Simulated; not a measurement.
TaN in space group P-6m2 (No. 187; Ta on 1a, N on 1f) under volume change, HSE06 in a plane-wave PAW code, shape and atoms relaxed at each volume.

```csv
V (Å³/atom),E − E(relaxed) (meV/atom),P (GPa)
9.709,(withheld),(withheld)
10.029,49.8,26.26
10.350,11.8,12.10
10.670,0.0,0.02
10.990,10.6,-10.31
11.310,40.2,-19.12
11.630,(withheld),(withheld)
```

What belongs in the gaps?


- 11.630, E − E(relaxed) (meV/atom): 86.1
- 11.630, P (GPa): -26.63
- 9.709, E − E(relaxed) (meV/atom): 118.4
- 9.709, P (GPa): 42.85

What does a third-order Birch–Murnaghan fit give for V₀, B₀ and B′?

V₀ = 10.67 Å³/atom, B₀ = 371 GPa, B′ = 4.3.

A made-up cell: these elements were put on the sites of a structure type; the Crystallography Open Database files this formula in space group No. 187, but the cells were not matched. It is neither the hexagonal ε phase, usual at ambient conditions, nor the rock-salt phase. The HSE06 relaxation kept the symmetry of its start; whether a distortion lowers the energy is not shown. No spin polarisation was allowed. The hybrid run found no gap, on a 9×9×8 k-mesh. Scalar-relativistic: spin–orbit coupling is off unless named, which matters more the heavier the elements.

Potentials: the later of the program's two PAW sets.
